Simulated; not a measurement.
Input and command of a calculation (plane waves; scalar-relativistic PAW potentials unless the input names others):

```yaml
crystal:
  lattice:
    - [4.785245, 2.192578, -0.029548]
    - [-0.143948, 4.579892, 4.57226]
    - [4.870263, -2.394425, 4.55041]
  atoms:
    - { symbol: Ti, position: [0.01220646, 0.5747301339, 0.6633629138] }
    - { symbol: Ti, position: [0.5016120198, 0.0842820748, 0.1755546396] }
    - { symbol: Ti, position: [0.9873692105, 0.7471281566, 0.0035954253] }
    - { symbol: Ti, position: [0.0106565966, 0.0880907637, 0.6629023636] }
    - { symbol: Nb, position: [0.9832690789, 0.9200162284, 0.3339920427] }
    - { symbol: Nb, position: [0.4897461721, 0.4151609149, 0.8298828456] }
    - { symbol: Nb, position: [0.0027851628, 0.4182075785, 0.329759944] }
    - { symbol: Nb, position: [0.4953988161, 0.9158920303, 0.8335147813] }
    - { symbol: W, position: [0.0019874672, 0.2546994456, 0.0017955977] }
    - { symbol: W, position: [0.5071122568, 0.7486563248, 0.4951120767] }
    - { symbol: W, position: [0.5004870956, 0.5794141216, 0.1697930044] }
    - { symbol: W, position: [0.5014599092, 0.2520168117, 0.4969782802] }
basis:
  ecutwfc: 420
kpoints:
  mp_grid: { grid: [7, 6, 6] }
hamiltonian:
  xc: pbe
scf:
  occupations: { method: gaussian, width: 0.1 }
  convergence: { dr2_threshold: 1.0e-16 }
  max_iter: 80
output:
  forces: true
  eigenvalues: true
  stress: true
```

```bash
dft run input.yaml --threads 4 --pin off --max-ram 9216MiB --backend cpu --events-out ev --progress --plain --runs-dir out
```

Abridged log:
```
Basis set: ecut = 420 eV, 3961 PW (Γ), exchange–correlation on 72×90×96 points (8 copies of the dense FFT grid, shifted against one another)
Bands: 94, of which v1, the nominal top of the filled ones, is band 78 counted from 1 (77 counted from 0)
Symmetry: 1 space group operations
k-points: 128 of 252 (time reversal used)
SCF iter   1: F=—  HF=-69747.086140 eV  |F-HF|=—  |Δ(HF+E_count)|=         —  Δρ=9.25e-3  dr2=5.37e-1  ethr=1.77e-3  ⟨swp⟩=5.5  Hψ=46649  notcnv=0
SCF iter   2: F=—  HF=-69747.050247 eV  |F-HF|=—  |Δ(HF+E_count)|=   3.59e-2  Δρ=4.53e-3  dr2=1.33e-1  ethr=3.44e-4  ⟨swp⟩=1.0  Hψ=13952  notcnv=0  defer=1
SCF iter   3: F=—  HF=-69747.037340 eV  |F-HF|=—  |Δ(HF+E_count)|=   1.29e-2  Δρ=7.48e-4  dr2=1.56e-3  ethr=8.52e-5  ⟨swp⟩=2.0  Hψ=13379  notcnv=0  defer=1
SCF iter   4: F=—  HF=-69747.037098 eV  |F-HF|=—  |Δ(HF+E_count)|=   2.41e-4  Δρ=2.08e-4  dr2=1.91e-4  ethr=9.97e-7  ⟨swp⟩=2.0  Hψ=15149  notcnv=0  defer=1
SCF iter   5: F=—  HF=-69747.037077 eV  |F-HF|=—  |Δ(HF+E_count)|=   2.09e-5  Δρ=4.17e-5  dr2=4.32e-6  ethr=1.23e-7  ⟨swp⟩=2.0  Hψ=13722  notcnv=0  defer=1
SCF iter   6: F=—  HF=-69747.037206 eV  |F-HF|=—  |Δ(HF+E_count)|=   1.29e-4  Δρ=1.19e-5  dr2=2.84e-7  ethr=2.77e-9  ⟨swp⟩=2.1  Hψ=17081  notcnv=0  defer=3
SCF iter   7: F=—  HF=-69747.037206 eV  |F-HF|=—  |Δ(HF+E_count)|=   3.69e-8  Δρ=2.44e-6  dr2=1.76e-8  ethr=1.82e-10  ⟨swp⟩=2.0  Hψ=19063  notcnv=0  defer=3
SCF iter   8: F=—  HF=-69747.037206 eV  |F-HF|=—  |Δ(HF+E_count)|=   1.35e-9  Δρ=5.41e-7  dr2=8.35e-10  ethr=1.13e-11  ⟨swp⟩=2.0  Hψ=18196  notcnv=0  defer=3
SCF iter   9: F=—  HF=-69747.037206 eV  |F-HF|=—  |Δ(HF+E_count)|=  5.82e-11  Δρ=1.09e-7  dr2=2.70e-11  ethr=5.35e-13 (applied; sched 1.00e-12)  ⟨swp⟩=2.0  Hψ=18088  notcnv=0  defer=322
SCF iter  10: F=—  HF=-69747.037206 eV  |F-HF|=—  |Δ(HF+E_count)|=    0.00e0  Δρ=2.71e-8  dr2=1.70e-12  ethr=1.73e-14 (applied; sched 1.00e-12)  ⟨swp⟩=2.0  Hψ=18314  notcnv=0  defer=778
SCF iter  11: F=—  HF=-69747.037206 eV  |F-HF|=—  |Δ(HF+E_count)|=    0.00e0  Δρ=6.39e-9  dr2=7.73e-14  ethr=1.09e-15 (applied; sched 1.00e-12)  ⟨swp⟩=2.0  Hψ=20864  notcnv=0  defer=778
SCF iter  12: F=—  HF=-69747.037206 eV  |F-HF|=—  |Δ(HF+E_count)|=  1.46e-11  Δρ=1.36e-9  dr2=2.68e-15  ethr=4.96e-17 (applied; sched 1.00e-12)  ⟨swp⟩=2.0  Hψ=18282  notcnv=0  defer=778
SCF iter  13: F=—  HF=-69747.037206 eV  |F-HF|=—  |Δ(HF+E_count)|=  1.46e-11  Δρ=3.33e-10  dr2=2.13e-16  ethr=1.72e-18 (applied; sched 1.00e-12)  ⟨swp⟩=2.2  Hψ=18591  notcnv=0  defer=778
SCF iter  14: F=-69747.037206 eV  HF=-69747.037206 eV  |F-HF|=1.46e-11  |Δ(HF+E_count)|=    0.00e0  Δρ=6.93e-11  dr2=9.70e-18  ethr=1.00e-12  ⟨swp⟩=8.7  Hψ=29935  notcnv=0
SCF 1 converged in 14 iterations: F = -69747.037206 eV  dr2 = 9.70e-18
SCF converged after 14 iterations
Free energy (F): -69747.037206 eV
Harris-Foulkes:  -69747.037206 eV  (|F-HF|=1.46e-11)
Internal energy: -69746.952570 eV  (E = F + TS)
E sigma→0 (E₀):  -69746.994888 eV
Entropy (-TS):   -0.084636 eV (-7.053 meV/atom)
Fermi energy:    17.637348 eV
--- Forces (eV/Å), atoms counted from 1 ---
  atom   1  Ti     0.05053622    -0.04951455     0.09201539
  atom   2  Ti    -0.01600715    -0.00067594    -0.06257613
  atom   3  Ti    -0.07808780     0.19965126    -0.03372191
  atom   4  Ti     0.15716780    -0.02697274    -0.05154604
  atom   5  Nb     0.27620221     0.17836267    -0.02155287
  atom   6  Nb     0.18240302     0.23551293    -0.00107086
  atom   7  Nb    -0.30405925    -0.20083027     0.05452511
  atom   8  Nb     0.00013472    -0.02180786    -0.00861465
  atom   9  W     -0.18524229    -0.16497997    -0.06302876
  atom  10  W     -0.11085428    -0.15801856     0.00586745
  atom  11  W     -0.07063649     0.06432291     0.03814146
  atom  12  W      0.09844328    -0.05504986     0.05156186
--- Stress (GPa, compression-positive) ---
        0.482582       1.663116       0.562891
        1.663116      -0.427436       0.057339
        0.562891       0.057339       0.495678
  P = ⅓ Tr σ = 0.1836 GPa (1.836 kbar)
```

One setting here is needlessly strict: a threshold far tighter than needed (scf.convergence.dr2_threshold: not typed → 1e-16). It leaves the result as it was and can only cost iterations: the run converged in 14 SCF iterations (reference: 8) with an energy at zero smearing within 0.01 meV/atom of the reference's, pressure 0.18 GPa, largest force 0.368 eV/Å, no gap on the mesh. A reference run from the same start on usual settings converged with pressure 0.18 GPa, largest force 0.368 eV/Å, no gap on the mesh.

Time: 89 s on 4 threads of Arm Neoverse V2 (shared host), peak memory 1.9 GiB.